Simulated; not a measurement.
TlCl (CsCl type, Pm-3m), the unnamed program at the r²SCAN+D4 level (PAW). The conduction-band minimum lies at X, with 3 equivalent valleys. Second derivatives d²E/dk² of the lowest band at one valley (eV·Å²), along Cartesian directions:

| direction | d²E/dk² |
|---|---|
| [100] | 22.76 |
| [010] | 22.76 |
| [001] | 38.68 |
| [110] | 22.76 |
| [101] | 30.71 |
| [011] | 30.71 |

### Question
Find the principal effective masses, the density-of-states mass and the conductivity mass.

### Answer
Off-diagonal terms follow from H_xy = H[110] − (H_xx + H_yy)/2, and m*/mₑ = 7.620 eV·Å² over each eigenvalue: 0.20, 0.33, 0.33. One valley's DOS mass (m₁m₂m₃)^(1/3) = 0.28, conductivity mass 3/(Σ 1/mᵢ) = 0.27 mₑ.

### Question
What effective density of states Nc follows at 300 K for parabolic valleys?

### Answer
Nc = 2.509e19 × 3 × (0.28)^(3/2) ≈ 1.1e19 cm⁻³.

The cell was relaxed with r²SCAN+D4 under the symmetry of its start; phonons on a q-mesh show weakly imaginary modes. Spin–orbit coupling is left out wherever it is not named.

Potentials: the later of the program's two PAW sets.

Edges and masses are those of Kohn–Sham bands, whose gap is no quasiparticle gap.
